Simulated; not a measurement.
Consider the following.

Gd:
```yaml
crystal:
  lattice:
    - [3.54073, 0.00000, 0.00000]
    - [-1.77037, 3.06637, 0.00000]
    - [0.00000, 0.00000, 5.65879]
  atoms:
    - { symbol: Gd, position: [0.33333, 0.66667, 0.50000] }
    - { symbol: Gd, position: [0.66667, 0.33333, 0.00000] }
```
The run is spin-polarised.

This is the PBE+D3(BJ)-relaxed structure.

All from PBE+D3(BJ) (plane waves, PAW), unless another level is named. Estimate the magnetic order.

antiferromagnetic.

Space group P6_3/mmc (hcp (Mg type)). The PBE+D3(BJ) relaxation kept the symmetry of its start, as lowered by the spin order. Spin order of the final state: antiferromagnetic, chosen from 5 collinear starts compared on coarse meshes (ties went to the first, and starts can fall back to one state), not a proven ground state. Textbook magnetic order: ferromagnetic. Caveat: open 4f shells can settle in a state that is not the lowest. No Hubbard U is applied. The pairwise dispersion correction was not fitted to metals. Spin–orbit coupling is left out wherever it is not named.

Potentials: the later of the program's two PAW sets.
